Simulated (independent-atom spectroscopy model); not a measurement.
**X-ray fluorescence of Ba₃WO₆**

Material: Ba₃WO₆, density 6.125 g/cm³ (from a DFT-relaxed cell). Calculated with the Sherman equation for a thick sample under monochromatic light: primary fluorescence only, ideal detector. Only a fixed set of main lines is modelled (Kα, Kβ; from Sc Lℓ, Lη, Lα, Lβ1-4,6,15, Lγ1-3; from Gd Mα and Mβ, which are rough), and Siegbahn partners within 80 eV are merged at their weighted mean. Lines under 1 keV or 0.3 % are left out.

Conditions: 20.216 keV photons, incidence 30°, take-off 60° from the surface.

| energy (keV) | assignment | relative intensity | depth (μm) |
| --- | --- | --- | --- |
| 1.773 | W Mα1,2 | 2.0 | 0.61 |
| 1.834 | W Mβ | 0.68 | 0.60 |
| 3.954 | Ba Lℓ | 0.65 | 2.4 |
| 4.331 | Ba Lη | 0.34 | 2.9 |
| 4.465 | Ba Lα1,2 | 22.1 | 3.1 |
| 4.827 | Ba Lβ1 | 15.5 | 3.7 |
| 4.897 | Ba Lβ3,4 | 10.3 | 3.8 |
| 5.157 | Ba Lβ2,15 | 4.7 | 4.2 |
| 5.531 | Ba Lγ1 | 1.9 | 2.8 |
| 5.804 | Ba Lγ2,3 | 1.6 | 2.6 |
| 7.387 | W Lℓ | 3.6 | 3.9 |
| 8.391 | W Lα1,2 | 100.0 | 5.1 |
| 8.724 | W Lη | 2.0 | 5.5 |
| 9.525 | W Lβ4 | 12.2 | 6.6 |
| 9.612 | W Lβ6 | 1.5 | 6.7 |
| 9.672 | W Lβ1 | 89.7 | 6.8 |
| 9.819 | W Lβ3 | 16.2 | 7.0 |
| 9.960 | W Lβ2,15 | 24.7 | 7.1 |
| 11.285 | W Lγ1 | 18.6 | 7.5 |
| 11.646 | W Lγ2,3 | 7.7 | 7.3 |

The depth is the 1/e sampling depth of each line in this geometry.

No peak is listed for O: its lines are not excited, lie outside the range or fall under the cut.
